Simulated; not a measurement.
Problem. WO3 (ReO3 type, Pm-3m) is relaxed with DFT-PBEsol with PAW potentials. What lattice parameters of the conventional cell result?

Solution. a = 3.799 Å.

Problem. Is it a metal or does it have a gap at this level?

Solution. A gap of 0.58 eV, indirect.

The workflow started from a Materials Project entry (that database holds measured and hypothetical structures alike); the Crystallography Open Database copy checked does not list it. COD files the formula under space group No. 2, 14, 62, 129, 130, 191, so this cell is another polymorph or a model. Its standing as an ambient phase is unchecked. The cell was relaxed with PBEsol under the symmetry of its start; whether a distortion lowers the energy is not shown. No spin polarisation was allowed. No Hubbard U is applied. Scalar-relativistic: spin–orbit coupling is off unless named, which matters more the heavier the elements.

Potentials: the later of the program's two PAW sets.
